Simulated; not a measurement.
Q: Al2HgSe4 in space group I-4 (No. 82; Al on 2d, Al on 2b, Hg on 2a, Se on 8g) is relaxed with plane-wave PAW HSE06. What lattice parameters of the conventional cell result?

A: a = 5.812 Å, c = 10.843 Å.

Q: Give the free coordinates with the occupied sites.

A: In one choice of origin and axes:

```tsv
atom	site	symmetry	x	y	z
Al	2d	-4..	0.5000	0.0000	0.2500
Al	2b	-4..	0.0000	0.0000	0.5000
Hg	2a	-4..	0.0000	0.0000	0.0000
Se	8g	1	0.2695	0.2707	0.1370
```

Q: Is it a metal or does it have a gap at this level?

A: A gap of 2.42 eV, direct.

The workflow started from a Materials Project entry (that database holds measured and hypothetical structures alike); the Crystallography Open Database files this formula in space group No. 82, but the cells were not matched. Its standing as an ambient phase is unchecked. The HSE06 relaxation kept the symmetry of its start; whether a distortion lowers the energy is not shown. The hybrid was solved on a coarse mesh, the path and, where they were found, the r²SCAN edge points; its band edges are the extreme levels among these. Scalar-relativistic: spin–orbit coupling is off unless named, which matters more the heavier the elements.

Potentials: the later of the program's two PAW sets.
